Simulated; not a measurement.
# Zr$_{2}$CuSb$_{3}$ (P-4m2): electronic heat capacity and spin susceptibility from the density of states

These are results of DFT r2SCAN, scalar-relativistic, plane waves, PAW, not measurements.

Plane waves to 500 eV, a k mesh through Γ of 10×10×4 on the computed 6-atom cell and Gaussian smearing (0.10 eV); no spin polarisation.

Relaxed cell: P-4m2, a = 3.926 Å, b = 3.926 Å, c = 8.633 Å, α = 90.00°, β = 90.00°, γ = 90.00°, 6 atoms in the primitive cell. Whether it is the stable form of this composition wasn't checked.

The density of states at the Fermi level is 2.219 states/eV in the cell of 6 atoms (1 formula unit; both spins, tetrahedra on a 15×15×6 mesh). Averaged over bins of 0.1 eV the density runs from 2.4 to 4.0 states/eV within 0.2 eV of the Fermi level, so the figure hangs on the exact place of that level.

What Sommerfeld coefficient and Pauli susceptibility does this give?

Per formula unit N(E_F) = 2.219 states/eV. γ = (π²/3) k_B² N(E_F) N_A = 2.357 mJ/(mol K²) per state/eV, so γ = 5.2 mJ/(mol K²), a mole of formula units. χ_P = μ_B² N(E_F) N_A = 3.23×10⁻⁵ emu/mol per state/eV gives 7.2×10⁻⁵ emu/mol. This is the bare band result: a measured γ of the same phase is as a rule larger by a factor 1 + λ from phonons and spin fluctuations, the spin part of χ is larger by the Stoner factor, and a measured χ also holds orbital and core terms. N(E_F) at one energy is sensitive to the mesh where the density of states has sharp peaks.

Spin-orbit coupling is left out, which matters for the bands of heavy elements.

Cost: 1 run of about 8.1 core-minutes, on Arm Neoverse V2 (shared hosts).